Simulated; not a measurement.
Nb2OSeTe:
```
CELL_PARAMETERS angstrom
      4.12455     0.00000     0.00000
      0.00000     4.12455     0.00000
      0.00000     0.00000    34.00000
ATOMIC_POSITIONS crystal
  O  0.00000 0.00000 0.48751
  Nb 0.50000 0.00000 0.49689
  Nb 0.00000 0.50000 0.49689
  Te 0.50000 0.50000 0.55676
  Se 0.50000 0.50000 0.44324
```
The layer is periodic in x and y and isolated along z.

Relaxed with PBE. Special points in fractions of this cell's reciprocal vectors: M (0.500, 0.500, 0.000); Γ (0.000, 0.000, 0.000); X (0.000, 0.500, 0.000).

Problem. List the band energies nearest the Fermi level at these points for PBE (plane waves, PAW).

Solution. In eV from the Fermi level; about four levels below and three above (degenerate sets whole), none deeper than 8.9 eV; points with the same levels are listed once.

| k | below | above |
|---|---|---|
| M | -3.15 -3.15 -3.04 -1.36 -1.36 | 0.13 1.30 1.61 |
| Γ | -2.24 -1.79 -1.79 -0.90 | 0.02 0.89 0.89 |
| X | -2.96 -2.52 -0.80 -0.41 | 0.03 0.38 1.20 |

Space group P4mm (V2Se2O-type). The layer was typed in or built on a layer type; whether it exists free-standing was not checked. The PBE relaxation kept the symmetry of its start; whether a distortion lowers the energy is not shown. The workflow began spin-polarised and lost its moments. Spin–orbit coupling is left out wherever it is not named.

Potentials: the later of the program's two PAW sets.
